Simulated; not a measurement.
# Cr3N4: course of a relaxation

Method: DFT PBE, scalar-relativistic, plane waves, PAW. (420 eV cutoff, 10×10×10 k-mesh, Gaussian smearing of 0.10 eV, collinear spin)

What was changed in W3N4: W → Cr on all its sites, cell and atoms relaxed.

With moments and this functional the run may sit in a state above the lowest one.

Command:

```bash
dft run input.yaml --threads 2 --pin off --max-ram 5120MiB --backend cpu --events-out ev --progress --plain --runs-dir out
```

Input:

```yaml
crystal:
  lattice:
    - [3.9329492839, 0.0, 0.0]
    - [0.0, 3.9329492839, 0.0]
    - [0.0, 0.0, 3.9329492839]
  atoms:
    - { symbol: Cr, position: [0.5, 0.5, 0.0], spin: 0.5 }
    - { symbol: Cr, position: [0.0, 0.5, 0.5], spin: 0.5 }
    - { symbol: Cr, position: [0.5, 0.0, 0.5], spin: 0.5 }
    - { symbol: "N", position: [0.5, 0.5, 0.5] }
    - { symbol: "N", position: [0.5, 0.0, 0.0] }
    - { symbol: "N", position: [0.0, 0.5, 0.0] }
    - { symbol: "N", position: [0.0, 0.0, 0.5] }
basis:
  ecutwfc: 420
kpoints:
  mp_grid: { grid: [10, 10, 10] }
hamiltonian:
  xc: pbe
scf:
  occupations: { method: gaussian, width: 0.1 }
output:
  forces: true
  stress: true
  eigenvalues: true
  populations: true
magnetization:
  spin_polarized: true
relax:
  adjacent_minimum: "off"
  f_tol: 0.01
  max_steps: 60
  cell: { stress_tol: 0.1 }
```

F is the free energy. Steps run on the plane waves of an earlier cell, but the last one, and at times one on the way, on a freshly chosen basis, so a repeated geometry can differ a little in energy.

Steps:

```csv
step,F − F(1) (eV),largest force component (eV/Å),V (Å³/atom),P (GPa)
1,0.0000,0.000,8.691,2.93
2,-0.0032,0.000,8.738,1.55
3,-0.0035,0.000,8.792,0.02
4,-0.0068,0.000,8.792,0.10
5,-0.0067,0.000,8.796,0.00
6,-0.0068,0.000,8.796,0.00
```

Relaxed structure:

```cif
data_structure
_symmetry_space_group_name_H-M 'P 1'
_symmetry_Int_Tables_number 1
_cell_length_a 3.9487
_cell_length_b 3.9487
_cell_length_c 3.9487
_cell_angle_alpha 90.000
_cell_angle_beta 90.000
_cell_angle_gamma 90.000
_cell_volume 61.57
loop_
_atom_site_label
_atom_site_type_symbol
_atom_site_fract_x
_atom_site_fract_y
_atom_site_fract_z
_atom_site_occupancy
Cr1 Cr 0.50000 0.50000 0.00000 1
Cr2 Cr 0.00000 0.50000 0.50000 1
Cr3 Cr 0.50000 0.00000 0.50000 1
N1 N 0.50000 0.50000 0.50000 1
N2 N 0.50000 0.00000 0.00000 1
N3 N 0.00000 0.50000 0.00000 1
N4 N 0.00000 0.00000 0.50000 1
```

It takes space group Pm-3m (No. 221, cubic). The conventional cell has a = 3.949 Å, b = 3.949 Å, c = 3.949 Å, α = 90.00°, β = 90.00°, γ = 90.00°. Cr (site symmetry 4/mmm) is surrounded by 6 N at 1.97 Å. N (site symmetry m-3m) is surrounded by 6 Cr at 1.97 Å. N (site symmetry 4/mmm) has 4 Cr at 1.97 Å as nearest neighbours.

The run converged. 

Run time: a run of the PBE cell relaxation behind this (7 atoms in its input) took 3 min of wall time on 2 threads of AMD EPYC 7571, with a peak memory of 0.62 GiB. The host was shared with other jobs. The program was a development build.
